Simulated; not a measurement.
# SrLiSbS₃ — ¹²³Sb nuclear quadrupole resonance

Cell: a measured structure from the Crystallography Open Database (COD) whose atoms were relaxed with PBE, the cell held.

Space group P2_1/c (No. 14); a = 5.9300, b = 12.3260, c = 7.9410 Å, β = 90.31°.

| site | Wyckoff | site symmetry | x | y | z |
| --- | --- | --- | --- | --- | --- |
| Li | 4e | 1 | 0.2380 | 0.7305 | 0.3547 |
| Sr | 4e | 1 | 0.7540 | 0.5756 | 0.1493 |
| Sb | 4e | 1 | 0.7321 | 0.9070 | 0.1465 |
| S13 | 4e | 1 | 0.3212 | 0.8795 | 0.1332 |
| S17 | 4e | 1 | 0.8137 | 0.7682 | 0.3676 |
| S21 | 4e | 1 | 0.7423 | 0.0676 | 0.3442 |

One atom of each set is listed.

Method: Kohn–Sham DFT, r2SCAN, plane waves and PAW, scalar-relativistic, 500 eV cutoff, Γ-centred 5×3×4 k-points, Fermi–Dirac smearing 0.02 eV.

¹²³Sb: I = 7/2, Q = -692.0 mb (year-2017 value). Static lattice, zero field.

Task: At which frequencies do the ¹²³Sb NQR lines lie?

Result: For I = 7/2 and η = 0 the lines are |C_Q|/14 times 1, 2 and 3; η shifts the lowest up most. At large η the states mix, and weaker lines appear at sums of the main ones; lines under 5 % of the strongest are left out.

| site | atoms | V_zz (10²¹ V/m²) | C_Q (MHz) | η | line frequencies (MHz) |
| --- | --- | --- | --- | --- | --- |
| Sb | 4 | -21.7 | 362 | 0.35 | 35.6, 49.2, 76.7, 84.8 |

Task: And for ¹²¹Sb (I = 5/2, Q = -543.0 mb) on Sb?

Result: C_Q scales with Q to 284 MHz, with lines at 48.1, 83.4 MHz.

The largest force is 0.3 eV/Å, so the atoms aren't at the calculated equilibrium and relaxing them would move these values. Without spin–orbit coupling (the program notes it for Sb) the gradients can shift by some per cent, and by up to a factor of two, as the program warns. With these PAW files V_zz is typically within 2 to 3 % of all-electron values, but misses above 10 % occur on Sb.

Hardware: 1 thread of Arm Neoverse V1 (aarch64; 8 cores open to the job, memory cap 3.0 GiB, no GPU), a shared host with a load of 0.3 a core. Wall time 5.6 min, CPU time 5.6 min, peak memory 2.4 GiB.
